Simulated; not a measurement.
hypothetical Pd (diamond)

```
Pd
1.0
    0.00000     2.84263     2.84263
    2.84263     0.00000     2.84263
    2.84263     2.84263     0.00000
Pd
2
Cartesian
  4.26394   4.26394   4.26394
  2.84263   2.84263   2.84263
```

The slice is a {100} plane (indices of the conventional cell) through the point (0.500, 0.500, 0.500) (fractional), spanned by u = [100] and v = [0 1 -1] in vectors of this cell: u (4.02 Å) and v (4.02 Å, at 90° to u). It covers one period; positions are fractions (u, v).

The numbers are results of PBEsol (plane waves to 420 eV, PAW, scalar-relativistic), not measurements. k mesh 14×14×14. Near the nuclei the fields are pseudised (PAW); where an atom keeps semicore shells as valence, they peak there. Pd is run without spin polarisation. Pd was placed on the diamond prototype; in this space group it isn't among the measured cells at hand, so it is a hypothetical phase, unless it forms under other conditions; the measured ambient cells at hand have space group No. 225. Pd was relaxed with its symmetry unable to fall.

Task: Sketch the valence electron density on this plane as a map.

Result: 
```
|@@@@@@@@##**++==----::::::::::----==++**##@@@@@@|
|@@@@@@%%##++==----::::::::::::::----==++##%%@@@@|
|@@@@%%##**++==----::::::::::::::----==++**##%%@@|
|%%####**++==----::::::::::::::::::----==++**####|
|****++++==----::::::..........::::::----==++++**|
|++++====----::::..................::::----====++|
|====------::::........      ........::::------==|
|--------::::......              ......::::------|
|----::::::::....                  ....::::::::--|
|::::::::::......                  ......::::::::|
|::::::::::....                      ....::::::::|
|::::::::::....                      ....::::::::|
|::::::::::....                      ....::::::::|
|::::::::::......                  ......::::::::|
|----::::::::....                  ....::::::::--|
|--------::::......              ......::::------|
|====------::::........      ........::::------==|
|++++====----::::..................::::----====++|
|****++++==----::::::..........::::::----==++++**|
|%%####**++==----::::::::::::::::::----==++**####|
|@@@@%%##**++==----::::::::::::::----==++**##%%@@|
|@@@@@@%%##++==----::::::::::::::----==++##%%@@@@|
|@@@@@@@@##**++==----::::::::::----==++**##@@@@@@|
|@@@@@@@@%%**++==----::::::::::----==++**%%@@@@@@|
```
Scale: ten equal steps from -1.61 (start of ' ') to 1.14 (end of '@'), in the order ' .:-=+*#%@'. Values: log₁₀ of the valence density in e/Å³. The map has 24 points along u (two characters each, u = 0 at the left) and 24 along v (v = 0 in the bottom row). The scale is logarithmic, as a density can span decades between atoms and voids.
